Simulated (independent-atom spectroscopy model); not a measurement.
## Electron backscattering and penetration of SrSi

Material: SrSi, density 3.476 g/cm³ (from a cell in the Crystallography Open Database). Simulated by single-scattering Monte Carlo in a thick homogeneous target (6000 tracks per energy, so values carry statistical noise): Dirac partial-wave elastic cross sections of free atoms and continuous slowing down by the Joy-Luo formula, without straggling or secondary electrons. Tracks are followed down to 3 % of the beam energy or 100 eV, whichever is larger.

Beam tilt 0° from the normal.

| beam (keV) | backscatter coefficient | mean exit energy / beam energy | depth holding 99 % of tracks (nm) | median deposition depth (nm) | radius holding 90 % of exits (nm) |
| --- | --- | --- | --- | --- | --- |
| 5 | 0.30 | 0.69 | 290 | 90 | 150 |
| 7 | 0.30 | 0.69 | 480 | 150 | 260 |
| 10 | 0.30 | 0.70 | 850 | 270 | 470 |

Run: 0.98 s of CPU time on 1 thread of Intel(R) Xeon(R) Processor @ 2.60GHz (shared host), peak memory 0.87 GiB.
